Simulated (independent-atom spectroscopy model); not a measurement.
Line intensities are computed for a thin foil, without absorption or detector efficiency. Only a fixed set of main lines is modelled (Kα, Kβ; from Sc Lℓ, Lη, Lα, Lβ1-4,6,15, Lγ1-3; from Gd Mα and Mβ, which are rough), and Siegbahn partners within 80 eV are merged at their weighted mean. Lines under 0.5 % are left out. Conditions: 200 keV beam, spectrum up to 10 keV.

Question: Every element of the compound shows at least one peak. Which elements are present, and in what ratio?

```csv
energy (keV),relative intensity
0.677,100.0
0.811,5.3
0.831,1.3
0.929,85.8
0.949,22.0
1.022,4.3
8.041,81.9
8.905,11.0
```

In this model the signal per atom, relative to the largest, is 0.583 for the peak at 0.677, 1.00 for the peak at 0.929.

Answer: CuF₂. Assignments: 0.677 F Kα1,2, 0.811 Cu Lℓ, 0.831 Cu Lη, 0.929 Cu Lα1,2, 0.949 Cu Lβ1, 1.022 Cu Lβ3,4, 8.041 Cu Kα1,2, 8.905 Cu Kβ1,3. Intensity over signal per atom gives F 100.0/0.583 ≈ 170, Cu 85.8/1.00 ≈ 86, in the ratio 2 : 1.
